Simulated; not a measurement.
A run. Input:

Input:
```yaml
crystal:
  lattice:
    - [2.7398044466, 0.0, 0.0]
    - [-1.3699022233, 2.3727402521, 0.0]
    - [0.0, 0.0, 4.3911738504]
  atoms:
    - { symbol: Ru, position: [0.0, 0.0, 0.5] }
    - { symbol: W, position: [0.6666666667, 0.3333333333, 0.0] }
kpoints:
  mp_grid: { grid: [17, 17, 9] }
basis: { xc_grid: 2 }
hamiltonian:
  xc: lda
  pseudopotentials: { kind: paw }
scf:
  occupations: { method: gaussian, width: 0.1 }
relax:
  f_tol: 0.002
  max_steps: 60
  cell: { stress_tol: 0.015 }
output: { eigenvalues: true }
```

Output (shortened):

```
Pseudopotential: Ru, paw, valence charge 16
Pseudopotential: W, paw, valence charge 14
Functional definition: SPW92
Crystal: 2 atoms, lattice volume = 28.546 Å³
Basis set: ecut = 420 eV, 573 PW (Γ), exchange–correlation on 40×40×60 points (8 copies of the dense FFT grid, shifted against one another)
Bands: 19, of which v1, the nominal top of the filled ones, is band 15 counted from 1 (14 counted from 0)
Symmetry: 12 space group operations
Space group: P-6m2 (ITA 187), of the structure as read, at distance tolerance 3.1e-5 Å
k-points: 165 of 2601 (time reversal used)
SCF iter   1: F=—  HF=-15887.985285 eV  |F-HF|=—  |Δ(HF+E_count)|=         —  Δρ=1.67e-2  dr2=1.33e-1  ethr=1.77e-3  ⟨swp⟩=5.0  Hψ=12750  notcnv=0
preconditioner: auto → none
SCF iter   2: F=—  HF=-15887.980250 eV  |F-HF|=—  |Δ(HF+E_count)|=   5.03e-3  Δρ=1.20e-2  dr2=9.12e-2  ethr=4.43e-4  ⟨swp⟩=1.0  Hψ=4455  notcnv=0
SCF iter   3: F=—  HF=-15887.971213 eV  |F-HF|=—  |Δ(HF+E_count)|=   9.04e-3  Δρ=1.70e-3  dr2=9.62e-4  ethr=3.04e-4  ⟨swp⟩=1.0  Hψ=3118  notcnv=0
SCF iter   4: F=—  HF=-15887.971128 eV  |F-HF|=—  |Δ(HF+E_count)|=   8.50e-5  Δρ=4.52e-4  dr2=2.97e-5  ethr=3.21e-6  ⟨swp⟩=2.2  Hψ=5041  notcnv=0
SCF iter   5: F=—  HF=-15887.971120 eV  |F-HF|=—  |Δ(HF+E_count)|=   7.83e-6  Δρ=6.91e-5  dr2=8.90e-7  ethr=9.90e-8  ⟨swp⟩=2.0  Hψ=5294  notcnv=0  defer=2
SCF iter   6: F=-15887.971120 eV  HF=-15887.971120 eV  |F-HF|=7.80e-10  |Δ(HF+E_count)|=   6.05e-9  Δρ=1.10e-5  dr2=1.28e-8  ethr=3.33e-10  ⟨swp⟩=6.2  Hψ=14517  notcnv=0
SCF 1 converged in 6 iterations: F = -15887.971120 eV  dr2 = 1.28e-8
relax step   1: F+E_penalty+E_count = -15887.97112008 eV  Δ(F+E_penalty+E_count) = +0.000e0 eV  max|allowed force component| = 4.684e-17 eV/Å  Δτ_max = 0.0000 Å  P = -0.027 GPa  Ω = 28.546 Å³  (6 SCF iters, dr2 threshold 1.00e-7 eV, accepted)
Crystal: 2 atoms, lattice volume = 28.543 Å³
iter 1 solved again at ethr=3.74e-8 eV; its pass at ethr=3.10e-3 eV (dr2=1.12e-5 eV) is discarded
SCF iter   1: F=—  HF=-15887.971125 eV  |F-HF|=—  |Δ(HF+E_count)|=         —  Δρ=1.96e-4  dr2=1.28e-5  ethr=3.74e-8  ⟨swp⟩=2.4  Hψ=15703  notcnv=0
preconditioner: auto → none
SCF iter   2: F=—  HF=-15887.971122 eV  |F-HF|=—  |Δ(HF+E_count)|=   2.49e-6  Δρ=7.17e-5  dr2=1.53e-6  ethr=3.74e-8  ⟨swp⟩=1.7  Hψ=3919  notcnv=0
iter 3 did not close the SCF: its close was put off for the readings that it lacked (scf_convergence_deferred on its scf_iter line)
SCF iter   3: F=-15887.971122 eV  HF=-15887.971122 eV  |F-HF|=2.01e-8  |Δ(HF+E_count)|=   2.64e-7  Δρ=1.40e-5  dr2=3.36e-8  ethr=5.10e-9  ⟨swp⟩=1.3  Hψ=3653  notcnv=0
iter 4 did not close the SCF: its close was put off for the readings that it lacked (scf_convergence_deferred on its scf_iter line)
SCF iter   4: F=-15887.971122 eV  HF=-15887.971122 eV  |F-HF|=5.35e-10  |Δ(HF+E_count)|=   8.13e-9  Δρ=2.92e-6  dr2=1.19e-9  ethr=1.12e-10  ⟨swp⟩=2.2  Hψ=5253  notcnv=0
iter 5 did not close the SCF: its close was put off for the readings that it lacked (scf_convergence_deferred on its scf_iter line)
SCF iter   5: F=-15887.971122 eV  HF=-15887.971122 eV  |F-HF|=3.64e-12  |Δ(HF+E_count)|=  1.93e-10  Δρ=6.47e-7  dr2=3.91e-11  ethr=3.98e-12  ⟨swp⟩=2.1  Hψ=4845  notcnv=0
SCF iter   6: F=-15887.971122 eV  HF=-15887.971122 eV  |F-HF|=7.28e-12  |Δ(HF+E_count)|=  3.64e-12  Δρ=9.50e-8  dr2=7.59e-13  ethr=1.00e-12  ⟨swp⟩=1.1  Hψ=6953  notcnv=0
SCF 2 converged in 6 iterations: F = -15887.971122 eV  dr2 = 7.59e-13
relax step   2: F+E_penalty+E_count = -15887.97112195 eV  Δ(F+E_penalty+E_count) = -1.869e-6 eV  max|allowed force component| = 4.510e-17 eV/Å  Δτ_max = 0.0000 Å  P = +0.029 GPa  Ω = 28.543 Å³  energy of the carried Pulay correction = +1.088e-6 eV  (6 SCF …
Crystal: 2 atoms, lattice volume = 28.545 Å³
iter 1 solved again at ethr=9.26e-9 eV; its pass at ethr=3.10e-3 eV (dr2=2.78e-6 eV) is discarded
SCF iter   1: F=—  HF=-15887.971138 eV  |F-HF|=—  |Δ(HF+E_count)|=         —  Δρ=9.82e-5  dr2=3.22e-6  ethr=9.26e-9  ⟨swp⟩=2.4  Hψ=15690  notcnv=0
preconditioner: auto → none
SCF iter   2: F=—  HF=-15887.971137 eV  |F-HF|=—  |Δ(HF+E_count)|=   6.24e-7  Δρ=3.56e-5  dr2=3.79e-7  ethr=9.26e-9  ⟨swp⟩=1.8  Hψ=4003  notcnv=0
iter 3 did not close the SCF: its close was put off for the readings that it lacked (scf_convergence_deferred on its scf_iter line)
SCF iter   3: F=-15887.971137 eV  HF=-15887.971137 eV  |F-HF|=4.99e-9  |Δ(HF+E_count)|=   6.56e-8  Δρ=6.99e-6  dr2=8.26e-9  ethr=1.26e-9  ⟨swp⟩=1.4  Hψ=3696  notcnv=0
iter 4 did not close the SCF: its close was put off for the readings that it lacked (scf_convergence_deferred on its scf_iter line)
SCF iter   4: F=-15887.971137 eV  HF=-15887.971137 eV  |F-HF|=1.35e-10  |Δ(HF+E_count)|=   2.02e-9  Δρ=1.50e-6  dr2=2.97e-10  ethr=2.75e-11  ⟨swp⟩=2.2  Hψ=5263  notcnv=0
iter 5 did not close the SCF: its close was put off for the readings that it lacked (scf_convergence_deferred on its scf_iter line)
SCF iter   5: F=-15887.971137 eV  HF=-15887.971137 eV  |F-HF|=3.64e-12  |Δ(HF+E_count)|=  5.46e-11  Δρ=3.28e-7  dr2=1.07e-11  ethr=1.00e-12  ⟨swp⟩=2.1  Hψ=4849  notcnv=0
SCF iter   6: F=-15887.971137 eV  HF=-15887.971137 eV  |F-HF|=0.00e0  |Δ(HF+E_count)|=  7.28e-12  Δρ=4.31e-8  dr2=1.59e-13  ethr=1.00e-12  ⟨swp⟩=1.0  Hψ=6931  notcnv=0
SCF 3 converged in 6 iterations: F = -15887.971137 eV  dr2 = 1.59e-13
relax step   3: F+E_penalty+E_count = -15887.97113698 eV  Δ(F+E_penalty+E_count) = -1.504e-5 eV  max|allowed force component| = 6.765e-17 eV/Å  Δτ_max = 0.0000 Å  P = -0.001 GPa  Ω = 28.545 Å³  energy of the carried Pulay correction = +5.093e-7 eV  (6 SCF …
Crystal: 2 atoms, lattice volume = 28.545 Å³
iter 1 solved again at ethr=2.29e-8 eV; its pass at ethr=3.10e-3 eV (dr2=6.86e-6 eV) is discarded
SCF iter   1: F=—  HF=-15887.971138 eV  |F-HF|=—  |Δ(HF+E_count)|=         —  Δρ=8.17e-7  dr2=7.81e-11  ethr=2.29e-8  ⟨swp⟩=3.1  Hψ=22333  notcnv=0
preconditioner: auto → none
SCF iter   2: F=—  HF=-15887.971138 eV  |F-HF|=—  |Δ(HF+E_count)|=   2.50e-7  Δρ=4.93e-7  dr2=3.59e-11  ethr=1.00e-12  ⟨swp⟩=3.8  Hψ=8428  notcnv=0
SCF iter   3: F=—  HF=-15887.971138 eV  |F-HF|=—  |Δ(HF+E_count)|=  5.46e-12  Δρ=3.19e-7  dr2=9.71e-12  ethr=1.00e-12  ⟨swp⟩=1.0  Hψ=3135  notcnv=0
iter 4 did not close the SCF: its close was put off for the readings that it lacked (scf_convergence_deferred on its scf_iter line)
SCF iter   4: F=-15887.971138 eV  HF=-15887.971138 eV  |F-HF|=7.28e-12  |Δ(HF+E_count)|=  9.09e-12  Δρ=6.27e-8  dr2=3.91e-13  ethr=1.00e-12  ⟨swp⟩=1.0  Hψ=3135  notcnv=0
iter 5 did not close the SCF: its close was put off for the readings that it lacked (scf_convergence_deferred on its scf_iter line)
SCF iter   5: F=-15887.971138 eV  HF=-15887.971138 eV  |F-HF|=3.64e-12  |Δ(HF+E_count)|=  3.64e-12  Δρ=7.84e-9  dr2=1.46e-14  ethr=1.00e-12  ⟨swp⟩=1.0  Hψ=3135  notcnv=0
iter 6 did not close the SCF: its close was put off for the readings that it lacked (scf_convergence_deferred on its scf_iter line)
SCF iter   6: F=-15887.971138 eV  HF=-15887.971138 eV  |F-HF|=5.46e-12  |Δ(HF+E_count)|=  3.64e-12  Δρ=3.44e-9  dr2=2.67e-15  ethr=1.00e-12  ⟨swp⟩=1.0  Hψ=3135  notcnv=0
iter 7 did not close the SCF: its close was put off for the readings that it lacked (scf_convergence_deferred on its scf_iter line)
SCF iter   7: F=-15887.971138 eV  HF=-15887.971138 eV  |F-HF|=7.28e-12  |Δ(HF+E_count)|=  3.64e-12  Δρ=1.91e-9  dr2=9.96e-16  ethr=1.00e-12  ⟨swp⟩=1.0  Hψ=3135  notcnv=0
SCF iter   8: F=-15887.971138 eV  HF=-15887.971138 eV  |F-HF|=1.82e-12  |Δ(HF+E_count)|=  1.82e-12  Δρ=7.46e-10  dr2=1.59e-16  ethr=1.00e-12  ⟨swp⟩=2.0  Hψ=9071  notcnv=0
SCF 4 converged in 8 iterations: F = -15887.971138 eV  dr2 = 1.59e-16
relax step   4: F+E_penalty+E_count = -15887.97113762 eV  Δ(F+E_penalty+E_count) = -6.311e-7 eV  max|allowed force component| = 6.765e-17 eV/Å  Δτ_max = 0.0000 Å  P = -0.001 GPa  Ω = 28.545 Å³  stress off target by 1.13e-3 GPa  SCF on the basis re-selected at …
basis re-selected at this cell: Δ(F+E_penalty+E_count) = -6.311e-7 eV, ΔP =  0.000 GPa vs the last step
the relaxation is at rest under the 12 symmetry operations that the run kept from its start: a minimum is not shown …
SCF converged after 8 iterations
Stability not checked: this state was not tested for a lower state beside it, because too few of the mixer's solves of this state at the end of the SCF gave a …
Free energy (F): -15887.971138 eV
Harris-Foulkes:  -15887.971138 eV  (|F-HF|=1.82e-12)
Internal energy: -15887.962611 eV  (E = F + TS)
E sigma→0 (E₀):  -15887.966874 eV
Entropy (-TS):   -0.008526 eV (-4.263 meV/atom)
Fermi energy:    23.072500 eV
--- Per-component energies (eV) ---
  E_band       = -120.733051
  E_kinetic    = 968.446841
  E_local      = -1872.999580  (includes V_loc(G=0)·N_el)
  E_nonlocal   = 355.588372
  E_hartree    = 631.448913
  E_xc         = -455.787727
  E_vxc        = -479.423000  (∫ρ·V_xc dr)
  E_paw        = -11651.296580  (= ΣΔE_a)
  E_vpaw       = -355.243205  (= ΣTr[D̂ρ^β])
  E_aug_tail   = -0.000306  (compensation charges beyond the density's cutoff)
  E_ewald      = -3864.217383
  E_core_change = 0.854838  (= ΣΔE_core)
  E_smearing   = -0.008526  (= −TS)
  E_closure    = 0.000000  (closes the sum)
  Σ components = -15887.971138   (vs F -15887.971138, Δ=0.00e0)
  [band-id]    e_kinetic+e_local+e_nonlocal+2·e_hartree+e_vxc+e_vpaw+e_augmentation_tail = -120.733052   (vs E_band -120.733051, Δ=-2.44e-7)
--- Forces (eV/Å), atoms counted from 1 ---
  atom   1  Ru     0.00000000     0.00000000     0.00000000
  atom   2  W      0.00000000     0.00000000     0.00000000
  max |Σ_I F_I| component: 3.61e-17 eV/Å
--- Stress (GPa, compression-positive) ---
       -0.000525       0.000000       0.000000
        0.000000      -0.000525       0.000000
        0.000000       0.000000      -0.001131
  P = ⅓ Tr σ = -0.0007 GPa (-0.007 kbar)
--- Band table (eV; the first three rows and the last of 165) ---
  k-point 0: bands = ["-50.4170", "-49.2875", "-19.4251", "-19.0161", "-19.0161", "-14.6921", "-14.0018", "-14.0018", "14.3828", "17.2069", "21.0983", "21.0983", "21.6335", "22.6645", "22.6645", "22.9459", "22.9459", "24.4831", "26.9083"]
  k-point 1: bands = ["-50.4162", "-49.2885", "-19.4160", "-19.0159", "-19.0159", "-14.7065", "-14.0020", "-14.0020", "14.5207", "17.2436", "21.0566", "21.0566", "21.5420", "22.4354", "22.4354", "23.2499", "23.2499", "24.0808", "26.9276"]
  k-point 2: bands = ["-50.4141", "-49.2910", "-19.3929", "-19.0155", "-19.0155", "-14.7432", "-14.0028", "-14.0028", "14.9096", "17.3312", "20.9735", "20.9735", "21.2926", "22.1394", "22.1394", "23.1512", "23.7393", "23.7393", "26.9455"]
  k-point 164: bands = ["-50.2744", "-49.1913", "-19.5390", "-19.4480", "-19.2624", "-14.9672", "-14.8108", "-14.5509", "18.7145", "18.9367", "19.5427", "19.7520", "20.7696", "21.6978", "23.0822", "23.4963", "25.4955", "27.1094", "31.2045"]
--- Relaxed structure (3 steps of the walk, 3 accepted, 1 SCFs on fresh bases) ---
  F+E_penalty+E_count = -15887.97113762 eV   max|allowed force component| = 6.765e-17 eV/Å   (the final SCF, on the basis selected at the relaxed cell)
  cell:  # Å, volume = 28.5447 Å³
    - [2.7404625839002343, 0.0, 0.0]
    - [-1.3702312919501172, 2.3733102157783468, 0.0]
    - [0.0, 0.0, 4.388808566899793]
  atoms:
    - { symbol: Ru, position: [-2.7755575615628914e-17, 0.0, 0.5000000000000001] }
    - { symbol: W, position: [0.6666666666666666, 0.3333333333333333, 0.0] }
```

Cost: roughly 28 core-seconds on shared cores.

The workflow started from a Materials Project entry (that database holds measured and hypothetical structures alike); the Crystallography Open Database copy checked does not list it. With Ru and W taken as one species the cell has the higher symmetry P6_3/mmc, so it may be an ordered model of a mixed-site phase. Its standing as an ambient phase is unchecked. The cell was relaxed with LDA under the symmetry of its start; its stability against distortions is not shown here. No spin polarisation was allowed. Scalar-relativistic: spin–orbit coupling is off unless named, which matters more the heavier the elements.

Potentials: the later of the program's two PAW sets.

The program is a plane-wave DFT code.
